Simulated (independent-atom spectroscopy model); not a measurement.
Data sheet for CaLaMgTaO₆ from an independent-atom model

Density 6.305 g/cm³ (from a DFT-relaxed cell); formula mass 480 g/mol; mass fractions Ca 8.3 %, La 28.9 %, Mg 5.1 %, Ta 37.7 %, O 20.0 %.

**X-ray optical constants.** Computed refractive index n = 1 − δ + iβ (Henke tables, independent atoms, no near-edge structure). The attenuation length counts photoabsorption alone, and no critical angle is given where β exceeds 0.3 δ.

```csv
hν (eV),δ,β,attenuation length (μm),critical angle (°)
91.84,3.712e-02,2.358e-02,0.0456,–
584,1.961e-03,1.079e-03,0.157,–
676.8,1.611e-03,6.881e-04,0.212,–
1253.6,5.583e-04,1.755e-04,0.448,–
1340,4.947e-04,1.565e-04,0.471,–
3180,1.069e-04,1.855e-05,1.67,0.838
5414.7,3.593e-05,3.232e-06,5.64,0.486
6403.8,2.661e-05,3.228e-06,4.77,0.418
8047.8,1.717e-05,1.426e-06,8.60,0.336
10400,1.021e-05,8.541e-07,11.1,0.259
```

The total electron density is 1.66 per Å³.

**Photoelectron survey.** Simulated survey. Each area is atoms × Dirac-Hartree-Slater cross section × dipole angular factor (unpolarised light) × TPP-2M mean free path, with flat transmission and tabulated elemental binding energies, so there are no chemical shifts. The TPP-2M gap parameter is set to 0, which shortens the paths if the solid is an insulator. Listed are full shells bound by more than 14 eV, with kinetic energy above 150 eV and area above 1 % of the strongest (a doublet is listed only if both partners pass the cuts on binding and kinetic energy, and then whole if its stronger partner passes 1 %); Auger lines and the 2s levels of N, O and F are left out, and shallow levels are bands in real solids.

Conditions: photon energy 1253.6 eV, 45° between source and analyser.

```csv
binding energy (eV),assignment,relative intensity
16.8,La 5p3/2,2.8
19.3,La 5p1/2,1.4
21.6,Ta 4f7/2,41.2
23.5,Ta 4f5/2,32.3
25.4,Ca 3p,3.9
32.7,Ta 5p3/2,4.6
34.3,La 5s,1.4
42.2,Ta 5p1/2,2.0
44.3,Ca 3s,2.1
49.3,Mg 2p,2.9
69.7,Ta 5s,2.0
88.6,Mg 2s,3.6
102.5,La 4d5/2,26.3
105.3,La 4d3/2,18.1
196.0,La 4p3/2,15.8
205.8,La 4p1/2,7.4
226.4,Ta 4d5/2,53.8
237.9,Ta 4d3/2,37.0
274.7,La 4s,5.8
346.2,Ca 2p3/2,20.6
349.7,Ca 2p1/2,10.6
400.9,Ta 4p3/2,23.5
438.4,Ca 2s,11.7
463.4,Ta 4p1/2,8.6
532.0,O 1s,81.2
563.4,Ta 4s,6.6
836.0,La 3d5/2,100.0
853.0,La 3d3/2,67.4
```
